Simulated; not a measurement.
Polymorphs of Er2GeSe

All numbers below come from DFT PBE, scalar-relativistic, plane waves, PAW, and for the lanthanide a 4f-in-core norm-conserving potential. Settings: cutoff 770 eV, Γ-centred meshes spaced at most about 0.3 Å⁻¹, and about 0.25 Å⁻¹ or finer for metals (2π included), Gaussian smearing. No spin polarisation.

The zero of energy is the elements' standard structures at the same level; no fitted shifts are applied.

Temperature and zero-point effects are left out. Larger cells and other orderings weren't all tried, so the list isn't exhaustive. The reference form of Se is held partly by dispersion forces, which this level lacks.

Invented guesses were relaxed alike, and ends that match in structure were merged. ΔE counts from the first row. Coordination counts Ge or Se atoms around Er (for each partner element, those within 1.25 times its shortest distance or 1.15 times the sum of covalent radii, where it is the nearest in units of that sum or under 1.3; a slash parts the counts of unlike sites). The ends were matched against large subsets of the Crystallography Open Database and the Materials Project, so a missing match doesn't prove that a structure is unreported.

| # | reached from | type and space group | atoms | Å³/atom | coordination | ΔE (meV/atom) | gap on mesh (eV) | in databases |
| --- | --- | --- | --- | --- | --- | --- | --- | --- |
| 1 | Tb2AgPd type (P4/mmm) | P4/mmm (No. 123) | 4 | 22.0 | Er 8 | 0 | 0.00 | no match |
| 2 | GdCuSb2 type (P4/nmm) | P4/nmm (No. 129) | 8 | 22.6 | Er 4/8 | 187 | 0.00 | no match |
| 3 | random cell | P4/mmm (No. 123) | 4 | 27.5 | Er 4 | 477 | 0.00 | no match |

The lowest: Space group P4/mmm (No. 123), tetragonal, a = 3.438 Å, c = 7.443 Å. Er is surrounded by 4 Se at 3.06 Å, 4 Ge at 3.07 Å, 4 Er at 3.44 Å and 2 Er at 3.71–3.74 Å; around Ge lie 8 Er at 3.07 Å, 4 Ge at 3.44 Å and 2 Se at 3.72 Å; Se is surrounded by 8 Er at 3.06 Å, 4 Se at 3.44 Å and 2 Ge at 3.72 Å. Its energy over the elements is −1.04 eV/atom. It lies below the elements, which doesn't yet make it stable against other compounds or structures. An observed structure of this formula, if there is one, may be missing.

```cif
data_structure
_symmetry_space_group_name_H-M 'P4/mmm'
_symmetry_Int_Tables_number 123
_cell_length_a 3.4384
_cell_length_b 3.4384
_cell_length_c 7.4426
_cell_angle_alpha 90.000
_cell_angle_beta 90.000
_cell_angle_gamma 90.000
_cell_volume 87.99
loop_
_atom_site_label
_atom_site_type_symbol
_atom_site_symmetry_multiplicity
_atom_site_Wyckoff_symbol
_atom_site_fract_x
_atom_site_fract_y
_atom_site_fract_z
_atom_site_occupancy
Er1 Er 2 h 0.50000 0.50000 0.25092 1
Ge1 Ge 1 a 0.00000 0.00000 0.00000 1
Se1 Se 1 b 0.00000 0.00000 0.50000 1
```

The second: Space group P4/nmm (No. 129), tetragonal, a = 4.078 Å, c = 10.866 Å. Er on a site of symmetry 4mm has 4 Ge at 3.02 Å and 4 Se at 3.06 Å; around Er on a site of symmetry -4m2 lie 4 Er at 2.88 Å and 4 Se at 2.98 Å; around Ge lie 4 Ge at 2.88 Å and 4 Er at 3.02 Å; around Se lie 8 Er at 2.98–3.06 Å. Counting Ge or Se atoms around Er, the first has Er 8 and the second has Er 4/8. Cells relaxed within their symmetry can be saddle points.

```cif
data_structure
_symmetry_space_group_name_H-M 'P4/nmm:1'
_symmetry_Int_Tables_number 129
_cell_length_a 4.0783
_cell_length_b 4.0783
_cell_length_c 10.8658
_cell_angle_alpha 90.000
_cell_angle_beta 90.000
_cell_angle_gamma 90.000
_cell_volume 180.73
loop_
_atom_site_label
_atom_site_type_symbol
_atom_site_symmetry_multiplicity
_atom_site_Wyckoff_symbol
_atom_site_fract_x
_atom_site_fract_y
_atom_site_fract_z
_atom_site_occupancy
Er1 Er 2 c 0.00000 0.50000 0.29530 1
Er2 Er 2 a 0.00000 0.00000 0.00000 1
Ge1 Ge 2 b 0.00000 0.00000 0.50000 1
Se1 Se 2 c 0.00000 0.50000 0.79978 1
```

Some candidate types were left out of the draw beforehand, so a known form may be missing.

The lanthanide is trivalent by construction, without f bands, f moments or other valences. The reference runs of the other elements, and any phases without the lanthanide, used 420 eV, which shifts energies against them by under 10 meV/atom. The lanthanide's reference is the lowest of its hcp, dhcp and fcc cells.
